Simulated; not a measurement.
MoAs₂ (C2/m), relaxed with PBEsol (plane waves, PAW): a = 9.0388 Å, b = 3.2775 Å, c = 7.6775 Å, α = γ = 90.00°, β = 119.16°.

```
Property              Result
--------------------  ------
ΔH_f (eV/atom)         -0.31
B₀ by P(V) fit (GPa)     153
```

Problem. The same phase is relaxed and computed with LDA in the same code. What are the cell and these values now?

Solution. a = 8.983 Å, b = 3.260 Å, c = 7.632 Å, α = 90.00°, β = 119.14°, γ = 90.00°.

ΔH_f (eV/atom): -0.32
B₀ by P(V) fit (GPa): 161

Standing as an ambient phase not checked: MoAs2, C2/m (Mo on 4i, As on 4i, As on 4i). All cells were relaxed under the symmetry of their starts (and spin orders); stability against distortions was not tested throughout. Rows with no word on spin ran without spin polarisation. Spin–orbit coupling is left out wherever it is not named.

Potentials: the later of the program's two PAW sets.

The program is a plane-wave DFT code.

Formation energies count from the lowest solids of the elements computed at the same level, not from gases.
